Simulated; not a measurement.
# How far is this Sn5BiO2 from the hull?

Level of theory: DFT PBE, scalar-relativistic, plane waves, PAW. All cells share a 420 eV cutoff and Γ-centred k meshes spaced about 0.3 Å⁻¹ or finer (0.25 for metals, 2π included). No spin polarisation.

Energies over the elements count from the elements' standard structures at the same level (O₂ as a molecule), with no fitted energy shifts. The references include grey tin.

All energies are static (0 K, no zero-point motion). Weakly bound directions are ill-defined at this level, which has no dispersion term (SnO P4/nmm). These runs have no spin–orbit coupling, which can matter for Bi.

The competitors are the elements and 14 reference phases of this chemical system (from databases or known types, among them Bi13O20, Bi2O3, Bi3O2, Bi4O7, BiO2, Sn2O, Sn3Bi, Sn3O), relaxed at the same level; other known phases may be missing.

The candidate was reached from: a cell proposed by chemical analogy.

```xyz
16
Lattice="3.8477 0.0000 0.0000 0.0000 3.8477 0.0000 0.0000 0.0000 26.0749" Properties=species:S:1:pos:R:3 pbc="T T T"
Sn    1.9239    0.0000    3.7205
Sn    0.0000    1.9239    1.3746
Sn    1.9239    0.0000   24.7002
Sn    0.0000    1.9239   22.3544
Sn    1.9239    0.0000   16.1694
Sn    1.9239    0.0000   19.6484
Sn    0.0000    1.9239   17.9843
Sn    0.0000    1.9239    9.9055
Sn    0.0000    1.9239    6.4265
Sn    1.9239    0.0000    8.0905
Bi    0.0000    1.9239   13.9994
Bi    1.9239    0.0000   12.0755
O     0.0000    0.0000    2.5360
O     1.9239    1.9239    2.5360
O     1.9239    1.9239   23.5388
O     0.0000    0.0000   23.5388
```

Q: Is it stable, and against what?

A: Not stable. Its formation energy is -0.554 eV/atom. The lowest competing mixture at this composition is this:

```tsv
phase	space group	source	share of atoms	ΔE_f (eV/atom)
Sn	-	element	0.3750	0.000
Bi	-	element	0.1250	0.000
SnO	P4/nmm (No. 129)	COD	0.5000	-1.261
```

The mixture lies at -0.630 eV/atom, and the candidate lies 76 meV/atom above it (77 meV/atom from unrounded values). It is metastable at best. Phonons aren't part of this comparison.
